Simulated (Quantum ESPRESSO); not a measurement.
**K2TeCl6 (changed cell): field gradients at the nuclei**

```xyz
9
Lattice="0.0000 5.0226 5.1748 5.0226 0.0000 5.1748 5.0226 5.0226 0.0000" Properties=species:S:1:pos:R:3 pbc="T T T"
K      7.5340     7.5340     7.7623
K      2.5113     2.5113     2.5874
Te     0.0000     0.0000     0.0000
Cl     5.0226     5.0226     2.5632
Cl     5.0226     5.0226     7.7865
Cl     2.5520     5.0226     5.1748
Cl     7.4933     5.0226     5.1748
Cl     5.0226     2.5520     5.1748
Cl     5.0226     7.4933     5.1748
```
The cell was made here from a computed Materials Project entry: strained by +2 % along the cube axis and by -1 % across it, atoms relaxed (PBE without dispersion, pw.x of a modified build of Quantum ESPRESSO, symmetry kept). The parent is K2TeCl6 in Fm-3m; whether this form has been observed was not checked. Stability against distortions was not tested.

Computed: field gradients by the PAW reconstruction of the field gradient on a scalar-relativistic PBE ground state (Quantum ESPRESSO, JTH datasets), 25 Ha, k-mesh 4×4×4 through Γ.

```
site                    site symmetry  Vzz (a.u.)   η_Q       ∣C_Q∣ (MHz)
----------------------  -------------  ----------  ----  ----------------
K (atoms 1, 2)                   -4m2  under 0.02     –  under 0.27 (³⁹K)
Te (atom 3)                     4/mmm       0.142  0.00                 –
Cl1 (atoms 4, 5)                  4mm       1.597  0.00       30.7 (³⁵Cl)
Cl2 (atoms 6, 7, 8, 9)            m2m       1.623  0.04       31.1 (³⁵Cl)
```

Quadrupole moments taken as inputs (sizes, barn, from the tables of PySCF and pymatgen): ³⁹K 0.0585, ³⁵Cl 0.0817.

Convention: |Vzz| is the largest principal value, η_Q = (Vxx − Vyy)/Vzz, |C_Q| = |eQVzz/h|. Cores are frozen. Against all-electron runs on small test molecules, this scheme's |Vzz| missed by −3 to −9 % on Cl. Te had no test against all-electron runs. Spin–orbit coupling is left out, a limit on Te.
